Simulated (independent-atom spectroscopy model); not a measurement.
Simulated: angle-resolved photoelectron peak ratio of a uniform film on a substrate, with effective attenuation lengths from TPP-2M inelastic mean free paths (nominal band gaps) corrected for elastic scattering by the single-scattering albedo, Dirac-Hartree-Slater cross sections, magic-angle geometry in the dipole approximation. Angles are from the surface normal. Film ZrN (6.45 g/cm³) on SrTiO₃ (5.12 g/cm³), photon energy 5414.7 eV, peaks Zr 2p3/2 (film) and Ti 1s (substrate).

Attenuation lengths: 4.15 nm for the film peak in the film, 0.803 nm for the substrate peak in the film and 0.856 nm in the substrate.

Question: The model is R = R∞·[1 − exp(−d/(L_f cos θ))]/exp(−d/(L_s cos θ)), with L_f and L_s the lengths of the film and substrate peaks in the film, and R∞ = 5.969 the ratio of the two bulk signals. How thick is the film?

```csv
emission angle (°),film/substrate ratio
0,44.5
10,47.0
20,56.0
30,76.9
40,129
45,186
50,297
```

Answer: d = 2.3 nm. At normal emission 1 − exp(−d/L_f) = 0.425 and exp(−d/L_s) = 0.0571, which gives R ≈ 44.5.
